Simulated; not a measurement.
NdTl:
```xyz
2
Lattice="3.9529 0.0000 0.0000 0.0000 3.9529 0.0000 0.0000 0.0000 3.9529" Properties=species:S:1:pos:R:3 pbc="T T T"
Nd     0.0000     0.0000     0.0000
Tl     1.9764     1.9764     1.9764
```
The run started spin-polarised and ended ferromagnetic.

Relaxed with r²SCAN. Special points in fractions of this cell's reciprocal vectors: Γ (0.000, 0.000, 0.000); X (0.000, 0.500, 0.000); M (0.500, 0.500, 0.000); R (0.500, 0.500, 0.500).

Q: List the band energies nearest the Fermi level at these points for the unnamed program at the r²SCAN level (PAW).

A: In eV from the Fermi level; about four levels below and three above (degenerate sets whole), none deeper than 8.9 eV; points with the same levels are listed once.

```json
[
 {"k": "Γ ↑", "below": "-0.76 -0.07 -0.06 -0.06", "above": "1.69 1.80 1.80"},
 {"k": "X ↑", "below": "-3.52 -0.82 -0.76 -0.74", "above": "0.00 0.21 0.75"},
 {"k": "M ↑", "below": "-0.99 -0.81 -0.78 -0.62", "above": "0.05 0.24 1.93"},
 {"k": "R ↑", "below": "-2.39 -2.39 -0.82 -0.82 -0.59", "above": "0.05 1.93 1.98 1.98"},
 {"k": "Γ ↓", "below": "-8.42", "above": "0.80 0.80 2.46"},
 {"k": "X ↓", "below": "-6.56 -3.07", "above": "1.17 1.22 1.23"},
 {"k": "M ↓", "below": "-6.45 -0.64 -0.64", "above": "1.15 3.03 3.14"},
 {"k": "R ↓", "below": "-4.83 -2.14 -2.14 -2.14", "above": "3.05 3.13 3.13"}
]
```

Space group Pm-3m (CsCl type). The workflow started from a Materials Project entry (that database holds measured and hypothetical structures alike); the Crystallography Open Database files this formula in space group No. 221, but the cells were not matched. Its standing as an ambient phase is unchecked. Symmetry was held in the r²SCAN relaxation; whether a distortion lowers the energy is not shown. Spin order of the final state: ferromagnetic, the only order run, not a proven ground state. The cell computed holds one magnetic atom, so no antiferromagnetic order was within reach. The 4f shell is in the valence, and the state reached may lie above the lowest one. The 4f occupation reached has lower symmetry than the cubic lattice, so 4f levels that a cubic field would keep threefold at Γ are split into one and two. Other orbital occupations within this spin state were not tried. No Hubbard U is applied. Scalar-relativistic: spin–orbit coupling is off unless named, which matters more the heavier the elements.

Potentials: the later of the program's two PAW sets.
